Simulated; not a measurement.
Mn3Si:
```xyz
4
Lattice="0.0000 2.8222 2.8222 2.8222 0.0000 2.8222 2.8222 2.8222 0.0000" Properties=species:S:1:pos:R:3 pbc="T T T"
Mn     1.4111     1.4111     1.4111
Mn     4.2333     4.2333     4.2333
Mn     2.8222     2.8222     2.8222
Si     0.0000     0.0000     0.0000
```
The runs started spin-polarised.

A property workflow with the unnamed program at the r²SCAN level (PAW), all on one shared machine, so costs are rough. They are CPU times relative to the step with SCF, bands and DOS (the DOS on a 19×19×19 mesh).

```csv
step,"k-mesh, cutoff",relative cost
first relaxation (coarse mesh),"10×10×10, 500 eV",0.6
final relaxation,"13×13×13, 500 eV",0.8
"SCF, bands and DOS","13×13×13, 500 eV",1
Bader charges,"13×13×13, 500 eV",0.5
six volumes for the equation of state,"13×13×13, 500 eV",10
```

Space group Fm-3m. The workflow started from a Materials Project entry (that database holds measured and hypothetical structures alike); the Crystallography Open Database files this formula in space group No. 225, but the cells were not matched. Its standing as an ambient phase is unchecked. Symmetry was held in the r²SCAN relaxation, as lowered by the spin order; whether a distortion lowers the energy is not shown. The last run of the workflow is ferrimagnetic, chosen from 3 collinear starts compared on coarse meshes (ties went to the first, and starts can fall back to one state), not a proven ground state. For itinerant 3d metals, meta-GGAs of the SCAN family and hybrids are commonly reported to give too large moments.

Potentials: the later of the program's two PAW sets.
